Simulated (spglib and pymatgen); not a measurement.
## HfSeS in P3m1

Space group P3m1 (No. 156); a = b = 3.702 Å, c = 6.283 Å, α = β = 90.00°, γ = 120.00°

| atom | site | symmetry | x | y | z |
|---|---|---|---|---|---|
| Hf | 1a | 3m. | 0.0000 | 0.0000 | 0.9881 |
| Se | 1b | 3m. | 0.3333 | 0.6667 | 0.2425 |
| S | 1c | 3m. | 0.6667 | 0.3333 | 0.7694 |

In a 2×2×2 supercell of the conventional cell, repeated periodically, the Hf atom at (0.0000, 0.0000, 0.9881) of the first cell is removed; no atom relaxes.

Task: Which space group has the crystal after this change?

Result: Trigonal, point group 3m (order 6, from 6), Pearson symbol hP23. Geometry alone; nothing is said of energy. Sites in one of the equivalent settings:

Space group P3m1 (No. 156); a = 7.4041 Å, b = 7.4041 Å, c = 12.5663 Å, α = 90.00°, β = 90.00°, γ = 120.00°

```json
[
 {"atom": "Hf", "site": "1a", "symmetry": "3m.", "x": "0.0000", "y": "0.0000", "z": "0.9941"},
 {"atom": "Hf", "site": "3d", "symmetry": ".m.", "x": "0.5000", "y": "0.5000", "z": "0.4941"},
 {"atom": "Hf", "site": "3d", "symmetry": ".m.", "x": "0.5000", "y": "0.5000", "z": "0.9941"},
 {"atom": "Se", "site": "3d", "symmetry": ".m.", "x": "0.1667", "y": "0.3333", "z": "0.1212"},
 {"atom": "Se", "site": "3d", "symmetry": ".m.", "x": "0.1667", "y": "0.3333", "z": "0.6212"},
 {"atom": "Se", "site": "1c", "symmetry": "3m.", "x": "0.6667", "y": "0.3333", "z": "0.1212"},
 {"atom": "Se", "site": "1c", "symmetry": "3m.", "x": "0.6667", "y": "0.3333", "z": "0.6212"},
 {"atom": "S", "site": "3d", "symmetry": ".m.", "x": "0.3333", "y": "0.1667", "z": "0.3847"},
 {"atom": "S", "site": "3d", "symmetry": ".m.", "x": "0.3333", "y": "0.1667", "z": "0.8847"},
 {"atom": "S", "site": "1b", "symmetry": "3m.", "x": "0.3333", "y": "0.6667", "z": "0.3847"},
 {"atom": "S", "site": "1b", "symmetry": "3m.", "x": "0.3333", "y": "0.6667", "z": "0.8847"}
]
```

Structure: Materials Project mp-1224282, relaxed with DFT. Analysis: spglib and pymatgen, 0.01 Å.
